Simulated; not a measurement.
**Putting Li into CrAgO2**

Theory: DFT PBE+U+D3(BJ), scalar-relativistic, plane waves, PAW.

Settings: cutoff 420 eV, Γ-centred mesh 12×12×12 on the computed 4-atom cell, Gaussian smearing of 0.02 eV; U_eff Cr 3.70 eV on the d shells (Löwdin-orthogonalised atomic orbitals); collinear spin from starting moments 2.74 0 0 0 μB for the host; each changed cell takes a mesh and smearing chosen by its own gap and starts from the host's moments or customary ones, or runs without spin. Cells and atoms are relaxed to the nearest stationary point that keeps the symmetry of their start (forces under 0.02 to 0.04 eV/Å, stress under 0.1 to 0.2 GPa); energies are at zero smearing, without zero-point or thermal terms.

Relaxed host (gap on the mesh 1.66 eV):

```
Cr Ag O
1.0
     1.51012    0.87187    6.17591
    -1.51012    0.87187    6.17591
     0.00000   -1.74374    6.17591
Cr Ag O
1 1 2
Direct
  0.50000 0.50000 0.50000
  0.00000 0.00000 0.00000
  0.11292 0.11292 0.11292
  0.88708 0.88708 0.88708
```

Cases: (1) 2 Li in a 1×1×1 repeat of the cell, at (0.250 0.250 0.250), (0.750 0.750 0.750) in fractions of that repeat, 1.83 Å from the nearest atom of the relaxed host.

The table gives the energy per Li taken from Li metal (negative: uptake is favourable), the mean voltage, the swelling and the final surroundings.

```tsv
case	formula	energy per Li (eV)	mean voltage (V)	ΔV (%)	principal strains (%)	nearest host atoms of the first Li	gap (eV)	moment (μB/cell)
1	Li2CrAgO2	-1.62	1.62	+38.1	+47.0 -3.1 -3.1	3 (O) from 2.07 Å	0	3.2
```

Each ion keeps what symmetry its start has, so a lower place off a symmetric site can be missed, above all for H.

Voltages count 1 electron per Li and hold for the ions inside the host, not for its break-up into other phases.

Relaxed structure of case 1:

Space group R-3m:H (No. 166). a = 2.927 Å, b = 2.927 Å, c = 27.239 Å, α = 90.00°, β = 90.00°, γ = 120.00°
```csv
atom,site,symmetry,x,y,z
Cr,3b,-3m,0.6667,0.3333,0.8333
Ag,3a,-3m,0.0000,0.0000,0.0000
O,6c,3m,0.3333,0.6667,0.7923
Li,6c,3m,0.3333,0.6667,0.9182
```

The state reached may not be the lowest one. The cell holds one magnetic atom, so it can only be ferromagnetic; an antiferromagnetic order may lie lower. An atom lies near a switch of its D3 coefficient C6 between reference coordination numbers, so the dispersion energy changes steeply there and can make or shift the minimum. In Li2CrAgO2 a bond of the host changes by more than 0.6 Å or the volume by a third: the framework has rearranged or swollen or shrunk strongly, and the figure may no longer describe a topotactic step.

Cost: 2 runs of about 23 core-minutes in all, on Intel Xeon Processor @ 2.50GHz (Skylake/Cascade Lake) (shared hosts).